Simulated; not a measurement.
An input:

Input:
```yaml
crystal:
  lattice:
    - [-1.6504218787, 1.6504218787, 1.6504218787]
    - [1.6504218787, -1.6504218787, 1.6504218787]
    - [1.6504218787, 1.6504218787, -1.6504218787]
  atoms:
    - { symbol: Ta, position: [0.0, 0.0, 0.0] }
kpoints:
  mp_grid: { grid: [17, 17, 17] }
  band_path:
    path:
      - [[0.0, 0.0, 0.0], [0.5, -0.5, 0.5], [0.0, 0.0, 0.5], [0.0, 0.0, 0.0], [0.25, 0.25, 0.25], [0.5, -0.5, 0.5]]  # Γ-H-N-Γ-P-H
      - [[0.25, 0.25, 0.25], [0.0, 0.0, 0.5]]  # P-N
    npoints: 18
hamiltonian:
  xc: r2scan
  dispersion: d4
  pseudopotentials: { paw: { folder: ./paw }, kind: paw }
scf:
  n_extra_bands: 8
  convergence: { dr2_threshold: 0.0000000001 }
  occupations: { method: gaussian, width: 0.1 }
checkpoint: { write: metal.run }
output:
  forces: true
  stress: true
  eigenvalues: true
  cutoff_correction: 700 eV
  dos:
    e_range: [-15.0, 12.0]
    de: 0.05
    nscf_kmesh: { grid: [26, 26, 26] }
    projected: { site_lists: { cell: [Ta] } }
```

**Question.** How many symmetry operations and irreducible k-points will the run report?

**Answer.** 48 operations, 165 of 4913 k-points.

**Question.** With a cutoff of 500 eV, how many plane waves at Γ?

**Answer.** 459.

It took about 18 core-seconds (a rough figure) on shared server cores.

Space group Im-3m (bcc (W type)). Symmetry was held in the r²SCAN+D4 relaxation. No spin polarisation was allowed. The pairwise dispersion correction was not fitted to metals. Spin–orbit coupling is left out wherever it is not named.

Potentials: the earlier of the program's two PAW sets. The files were generated under PBE; for other functionals the program regenerates the frozen cores, and for LDA and PBEsol the local potential too.

The program is a plane-wave DFT code.
